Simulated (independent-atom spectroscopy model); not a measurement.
## X-ray reflectivity of Ta / SiC

Simulated: specular X-ray reflectivity by Parratt recursion with Névot-Croce roughness and Henke factors; no beam divergence or background; θ is the grazing angle of incidence, not 2θ. Photon energy 8047.8 eV; layers from the top.

| layer | density (g/cm³) | thickness (nm) | roughness of its top (nm) |
| --- | --- | --- | --- |
| Ta | 14.32 | 5.13 | 0.28 |
| SiC | 3.21 | substrate | 0.91 |

(θ (°), log₁₀ R): (0.100, -0.02), (0.150, -0.03), (0.200, -0.04), (0.250, -0.06), (0.300, -0.14), (0.350, -0.23), (0.400, -0.32), (0.450, -0.44), (0.500, -0.57), (0.550, -0.73), (0.600, -0.91), (0.650, -1.11), (0.700, -1.34), (0.750, -1.59), (0.800, -1.87), (0.850, -2.17), (0.900, -2.48), (0.950, -2.72), (1.000, -2.82), (1.050, -2.82), (1.100, -2.79), (1.150, -2.77), (1.200, -2.77), (1.250, -2.81), (1.300, -2.86), (1.350, -2.93), (1.400, -3.02), (1.450, -3.12), (1.500, -3.23), (1.550, -3.34), (1.600, -3.45), (1.650, -3.55), (1.700, -3.63), (1.750, -3.70), (1.800, -3.76), (1.850, -3.81), (1.900, -3.85), (1.950, -3.90), (2.000, -3.94), (2.050, -3.99), (2.100, -4.04), (2.150, -4.10), (2.200, -4.16), (2.250, -4.21), (2.300, -4.27), (2.350, -4.33), (2.400, -4.39), (2.450, -4.44), (2.500, -4.50), (2.550, -4.55)

The reflectivity stays below one half from 0.4° on. Away from its ends the grid shows 1 minimum deeper than 0.02 in log₁₀ R, and log₁₀ R is -4.6 at 2.55°.
